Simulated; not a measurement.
Input file for the program:

Input:
```yaml
crystal:
  lattice:
    - [4.38312, 0.0, 0.0]
    - [0.0, 4.38312, 0.0]
    - [0.0, 0.0, 4.38312]
  atoms:
    - { symbol: Co, position: [0.8541, 0.6459, 0.3541] }
    - { symbol: Co, position: [0.6459, 0.3541, 0.8541] }
    - { symbol: Co, position: [0.3541, 0.8541, 0.6459] }
    - { symbol: Co, position: [0.1459, 0.1459, 0.1459] }
    - { symbol: Si, position: [0.15654, 0.34346, 0.65654] }
    - { symbol: Si, position: [0.34346, 0.65654, 0.15654] }
    - { symbol: Si, position: [0.65654, 0.15654, 0.34346] }
    - { symbol: Si, position: [0.84346, 0.84346, 0.84346] }
kpoints:
  mp_grid: { grid: [9, 9, 9] }
hamiltonian:
  xc: r2scan
  pseudopotentials: { kind: paw }
scf:
  occupations: { method: gaussian, width: 0.05 }
relax:
  f_tol: 0.01
  max_steps: 60
  cell: { stress_tol: 0.03 }
output: { eigenvalues: true }
```

Output (shortened):

```
Pseudopotential: Co, paw, valence charge 17
Pseudopotential: Si, paw, valence charge 4
Functional definition: r2SCAN
Crystal: 8 atoms, lattice volume = 84.207 Å³
Basis set: ecut = 500 eV, 2103 PW (Γ), exchange–correlation on 128×128×128 points (64 copies of the dense FFT grid, shifted against one another)
Bands: 51, of which v1, the nominal top of the filled ones, is band 42 counted from 1 (41 counted from 0)
Symmetry: 12 space group operations
Space group: P213 (ITA 198), of the structure as read, at distance tolerance 4.4e-5 Å
k-points: 45 of 729 (time reversal used)
SCF iter   1: F=—  HF=-23086.103690 eV  |F-HF|=—  |Δ(HF+E_count)|=         —  Δρ=2.56e-2  dr2=4.13e-1  dr2_τ=2.26e-1  ethr=1.77e-3  ⟨swp⟩=6.7  Hψ=9041  notcnv=0  defer=14
preconditioner: auto → Kerker (q_TF=auto, 2.727 Å⁻¹)
SCF iter   2: F=—  HF=-23086.343450 eV  |F-HF|=—  |Δ(HF+E_count)|=   2.40e-1  Δρ=1.37e-2  dr2=7.61e-2  dr2_τ=1.40e-3  ethr=4.92e-4  ⟨swp⟩=2.5  Hψ=4130  notcnv=0  defer=137
SCF iter   3: F=—  HF=-23086.327165 eV  |F-HF|=—  |Δ(HF+E_count)|=   1.63e-2  Δρ=7.30e-3  dr2=3.91e-2  dr2_τ=3.65e-4  ethr=9.06e-5  ⟨swp⟩=2.2  Hψ=3359  notcnv=0  defer=137
SCF iter   4: F=—  HF=-23086.323194 eV  |F-HF|=—  |Δ(HF+E_count)|=   3.97e-3  Δρ=1.99e-3  dr2=3.00e-3  dr2_τ=1.21e-4  ethr=4.65e-5  ⟨swp⟩=2.1  Hψ=2564  notcnv=0  defer=137
SCF iter   5: F=—  HF=-23086.323267 eV  |F-HF|=—  |Δ(HF+E_count)|=   7.31e-5  Δρ=8.72e-4  dr2=4.01e-4  dr2_τ=2.54e-5  ethr=3.57e-6  ⟨swp⟩=2.0  Hψ=3276  notcnv=0  defer=137
SCF iter   6: F=—  HF=-23086.323222 eV  |F-HF|=—  |Δ(HF+E_count)|=   4.56e-5  Δρ=4.25e-4  dr2=9.28e-5  dr2_τ=1.03e-6  ethr=4.77e-7  ⟨swp⟩=2.0  Hψ=3331  notcnv=0  defer=137
SCF iter   7: F=—  HF=-23086.323221 eV  |F-HF|=—  |Δ(HF+E_count)|=   4.11e-7  Δρ=4.66e-5  dr2=1.04e-6  dr2_τ=2.44e-7  ethr=1.10e-7  ⟨swp⟩=2.5  Hψ=3109  notcnv=0  defer=137
SCF iter   8: F=-23086.323222 eV  HF=-23086.323222 eV  |F-HF|=4.73e-8  |Δ(HF+E_count)|=   2.90e-7  Δρ=1.33e-5  dr2=8.47e-8  dr2_τ=4.60e-9  ethr=1.19e-10  ⟨swp⟩=8.7  Hψ=11380  notcnv=0
SCF 1 converged in 8 iterations: F = -23086.323222 eV  dr2 = 8.47e-8
relax step   1: F+E_penalty+E_count = -23086.32322154 eV  Δ(F+E_penalty+E_count) = +0.000e0 eV  max|allowed force component| = 9.854e-3 eV/Å  Δτ_max = 0.0000 Å  P = -0.048 GPa  Ω = 84.207 Å³  (8 SCF iters, dr2 threshold 1.00e-7 eV, accepted)
Crystal: 8 atoms, lattice volume = 84.199 Å³
iter 1 solved again at ethr=7.55e-9 eV; its pass at ethr=3.10e-3 eV (dr2=6.34e-6 eV) is discarded
SCF iter   1: F=—  HF=-23086.323228 eV  |F-HF|=—  |Δ(HF+E_count)|=         —  Δρ=9.34e-5  dr2=6.05e-6  dr2_τ=1.55e-4  ethr=7.55e-9  ⟨swp⟩=2.0  Hψ=8698  notcnv=0
preconditioner: auto → Kerker (q_TF=auto, 2.727 Å⁻¹)
SCF iter   2: F=—  HF=-23086.323273 eV  |F-HF|=—  |Δ(HF+E_count)|=   4.50e-5  Δρ=4.05e-5  dr2=1.23e-6  dr2_τ=2.13e-7  ethr=7.20e-9  ⟨swp⟩=2.0  Hψ=4188  notcnv=0
SCF iter   3: F=—  HF=-23086.323273 eV  |F-HF|=—  |Δ(HF+E_count)|=   4.50e-8  Δρ=3.11e-5  dr2=5.62e-7  dr2_τ=1.92e-8  ethr=1.46e-9  ⟨swp⟩=2.0  Hψ=3003  notcnv=0
SCF iter   4: F=—  HF=-23086.323273 eV  |F-HF|=—  |Δ(HF+E_count)|=   6.63e-8  Δρ=2.03e-5  dr2=2.65e-7  dr2_τ=8.66e-9  ethr=6.69e-10  ⟨swp⟩=2.0  Hψ=3140  notcnv=0
SCF iter   5: F=—  HF=-23086.323273 eV  |F-HF|=—  |Δ(HF+E_count)|=   4.23e-8  Δρ=4.92e-6  dr2=9.57e-9  dr2_τ=2.58e-10  ethr=3.16e-10  ⟨swp⟩=2.6  Hψ=3345  notcnv=0
SCF iter   6: F=-23086.323273 eV  HF=-23086.323273 eV  |F-HF|=2.32e-9  |Δ(HF+E_count)|=  1.86e-10  Δρ=2.54e-6  dr2=3.20e-9  dr2_τ=9.98e-11  ethr=6.87e-12  ⟨swp⟩=4.0  Hψ=7987  notcnv=0
SCF 2 converged in 6 iterations: F = -23086.323273 eV  dr2 = 3.20e-9
relax step   2: F+E_penalty+E_count = -23086.32327288 eV  Δ(F+E_penalty+E_count) = -5.135e-5 eV  max|allowed force component| = 6.396e-3 eV/Å  Δτ_max = 0.0004 Å  P = -0.020 GPa  Ω = 84.199 Å³  energy of the carried Pulay correction = +3.890e-6 eV  (6 SCF …
Crystal: 8 atoms, lattice volume = 84.199 Å³
iter 1 solved again at ethr=8.97e-7 eV; its pass at ethr=3.10e-3 eV (dr2=7.53e-4 eV) is discarded
SCF iter   1: F=—  HF=-23086.323275 eV  |F-HF|=—  |Δ(HF+E_count)|=         —  Δρ=5.44e-6  dr2=1.53e-8  dr2_τ=1.13e-9  ethr=8.97e-7  ⟨swp⟩=3.0  Hψ=14570  notcnv=0
preconditioner: auto → Kerker (q_TF=auto, 2.727 Å⁻¹)
SCF iter   2: F=—  HF=-23086.323273 eV  |F-HF|=—  |Δ(HF+E_count)|=   2.39e-6  Δρ=7.02e-6  dr2=2.51e-8  dr2_τ=6.43e-10  ethr=1.82e-11  ⟨swp⟩=3.6  Hψ=5982  notcnv=0
SCF iter   3: F=—  HF=-23086.323273 eV  |F-HF|=—  |Δ(HF+E_count)|=   3.65e-9  Δρ=1.21e-6  dr2=7.44e-10  dr2_τ=1.70e-10  ethr=1.82e-11  ⟨swp⟩=2.0  Hψ=3043  notcnv=0
SCF iter   4: F=—  HF=-23086.323273 eV  |F-HF|=—  |Δ(HF+E_count)|=  5.09e-11  Δρ=3.26e-7  dr2=6.62e-11  dr2_τ=2.30e-12  ethr=1.00e-12  ⟨swp⟩=2.5  Hψ=3331  notcnv=0
SCF iter   5: F=-23086.323273 eV  HF=-23086.323273 eV  |F-HF|=0.00e0  |Δ(HF+E_count)|=  3.64e-11  Δρ=7.55e-8  dr2=3.83e-12  dr2_τ=4.46e-13  ethr=1.00e-12  ⟨swp⟩=6.3  Hψ=10226  notcnv=0
SCF 3 converged in 5 iterations: F = -23086.323273 eV  dr2 = 3.83e-12
relax step   3: F+E_penalty+E_count = -23086.32327288 eV  Δ(F+E_penalty+E_count) = -2.012e-9 eV  max|allowed force component| = 6.393e-3 eV/Å  Δτ_max = 0.0000 Å  P = -0.020 GPa  Ω = 84.199 Å³  stress off target by 2.02e-2 GPa  SCF on the basis re-selected at …
basis re-selected at this cell: Δ(F+E_penalty+E_count) = -2.012e-9 eV, ΔP = +0.000 GPa vs the last step
the relaxation is at rest under the 12 symmetry operations that the run kept from its start: a minimum is not shown …
SCF converged after 5 iterations
Stability not checked: this state was not tested for a lower state beside it, because too few of the mixer's solves of this state at the end of the SCF gave a …
Free energy (F): -23086.323273 eV
Harris-Foulkes:  -23086.323273 eV  (|F-HF|=0.00e0)
Internal energy: -23086.321637 eV  (E = F + TS)
E sigma→0 (E₀):  -23086.322455 eV
Entropy (-TS):   -0.001636 eV (-0.204 meV/atom)
Fermi energy:    17.241978 eV
--- Per-component energies (eV) ---
  E_band       = -993.924135
  E_kinetic    = 2021.395431
  E_local      = -14061.176780  (includes V_loc(G=0)·N_el)
  E_nonlocal   = 1928.699782
  E_hartree    = 6126.246833
  E_xc         = -851.415562
  E_vxc        = -1143.704177  (∫ρ·V_xc dr)
  E_paw        = -8183.471402  (= ΣΔE_a)
  E_vpaw       = -2061.022127  (= ΣTr[D̂ρ^β])
  E_aug_tail   = 0.000160  (compensation charges beyond the density's cutoff)
  E_vtau       = 69.390112  (kinetic-family band-sum trace: ∫τ·v_τ [+ j·A + Jᵃ·Aᵃ] dr)
  E_ewald      = -10065.113543
  E_core_change = -1.486557  (= ΣΔE_core)
  E_smearing   = -0.001636  (= −TS)
  E_closure    =  0.000000  (closes the sum)
  Σ components = -23086.323273   (vs F -23086.323273, Δ=0.00e0)
  [band-id]    e_kinetic+e_local+e_nonlocal+2·e_hartree+e_vxc+e_vpaw+e_augmentation_tail+e_vtau = -993.923933   (vs E_band -993.924135, Δ=2.02e-4)
--- Forces (eV/Å), atoms counted from 1 ---
  atom   1  Co     0.00639344    -0.00639344     0.00639344
  atom   2  Co    -0.00639344     0.00639344     0.00639344
  atom   3  Co     0.00639344     0.00639344    -0.00639344
  atom   4  Co    -0.00639344    -0.00639344    -0.00639344
  atom   5  Si    -0.00604671     0.00604671    -0.00604671
  atom   6  Si     0.00604671    -0.00604671    -0.00604671
  atom   7  Si    -0.00604671    -0.00604671     0.00604671
  atom   8  Si     0.00604671     0.00604671     0.00604671
  max |Σ_I F_I| component: 9.80e-17 eV/Å
--- Stress (GPa, compression-positive) ---
       -0.020239       0.000000       0.000000
        0.000000      -0.020239       0.000000
        0.000000       0.000000      -0.020239
  P = ⅓ Tr σ = -0.0202 GPa (-0.202 kbar)
--- Band table (eV; the first three rows and the last of 45) ---
  k-point 0: bands = ["-81.1169", "-81.1035", "-81.1035", "-81.1035", "-43.0504", "-43.0504", "-43.0504", "-43.0009", "-42.9852", "-42.9852", "-42.9852", "-42.9426", "-42.9426", "-42.9243", "-42.9243", "-42.9243", "2.5081", "8.4672", "8.4672", "8.4672", …
  k-point 1: bands = ["-81.1166", "-81.1049", "-81.1034", "-81.1026", "-43.0546", "-43.0510", "-43.0450", "-43.0021", "-42.9916", "-42.9866", "-42.9775", "-42.9423", "-42.9412", "-42.9257", "-42.9253", "-42.9235", "2.6078", "7.7164", "8.5307", "9.0236", …
  k-point 2: bands = ["-81.1157", "-81.1065", "-81.1031", "-81.1020", "-43.0572", "-43.0525", "-43.0385", "-43.0054", "-42.9960", "-42.9898", "-42.9688", "-42.9415", "-42.9377", "-42.9281", "-42.9276", "-42.9235", "2.9048", "6.7877", "8.7179", "9.4851", …
  k-point 44: bands = ["-81.1079", "-81.1077", "-81.1059", "-81.1057", "-43.0469", "-43.0461", "-43.0411", "-43.0401", "-42.9803", "-42.9790", "-42.9710", "-42.9696", "-42.9257", "-42.9251", "-42.9220", "-42.9215", "6.5949", "6.8306", "7.3057", "7.5141", …
--- Relaxed structure (2 steps of the walk, 2 accepted, 1 SCFs on fresh bases) ---
  F+E_penalty+E_count = -23086.32327288 eV   max|allowed force component| = 6.393e-3 eV/Å   (the final SCF, on the basis selected at the relaxed cell)
  cell:  # Å, volume = 84.1991 Å³
    - [4.382975964163239, 0.0, 0.0]
    - [0.0, 4.382975964163239, 0.0]
    - [0.0, 0.0, 4.382975964163239]
  atoms:
    - { symbol: Co, position: [0.8541549043747338, 0.6458450956252658, 0.3541549043747341] }
    - { symbol: Co, position: [0.6458450956252658, 0.3541549043747341, 0.8541549043747338] }
    - { symbol: Co, position: [0.3541549043747341, 0.8541549043747338, 0.6458450956252658] }
    - { symbol: Co, position: [0.14584509562526582, 0.14584509562526582, 0.14584509562526582] }
    - { symbol: Si, position: [0.1564836941285408, 0.3435163058714592, 0.6564836941285407] }
    - { symbol: Si, position: [0.3435163058714592, 0.6564836941285407, 0.1564836941285408] }
    - { symbol: Si, position: [0.6564836941285407, 0.1564836941285408, 0.3435163058714592] }
    - { symbol: Si, position: [0.843516305871459, 0.843516305871459, 0.843516305871459] }
```

Cost: about 2.4 core-minutes (a rough figure) on shared cores.

Space group P2_13. The r²SCAN relaxation kept the symmetry of its start. The run is not spin-polarised.

Potentials: the later of the program's two PAW sets.

The program is a plane-wave DFT code.
